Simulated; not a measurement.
Polymorphs of Rb, each relaxed with DFT-r²SCAN+D4 with PAW potentials:

A: hcp (Mg type) (P6_3/mmc)
a = 5.0640 Å, b = 5.0640 Å, c = 8.4669 Å, α = 90.00°, β = 90.00°, γ = 120.00°

```json
[
 {"atom": "Rb", "site": "2d", "symmetry": "-6m2", "x": "0.6667", "y": "0.3333", "z": "0.2500"}
]
```

B: body-centred tetragonal (I4/mmm)
a = 5.8226 Å, b = 5.8226 Å, c = 5.5320 Å, α = 90.00°, β = 90.00°, γ = 90.00°

| atom | site | symmetry | x | y | z |
|---|---|---|---|---|---|
| Rb | 2a | 4/mmm | 0.0000 | 0.0000 | 0.0000 |

Order them by energy per atom at 0 K (lowest first) at the level r²SCAN+D4.

A (+0 meV/atom), B (+5 meV/atom)

Not the usual ambient phase: A; B. All cells were relaxed under the symmetry of their starts (and spin orders); stability against distortions was not tested throughout. Scalar-relativistic: spin–orbit coupling is off unless named, which matters more the heavier the elements.

Energies hold the estimated change up to a 700 eV cutoff; steps of a few meV lie near the error of the meshes.

Potentials: the later of the program's two PAW sets.
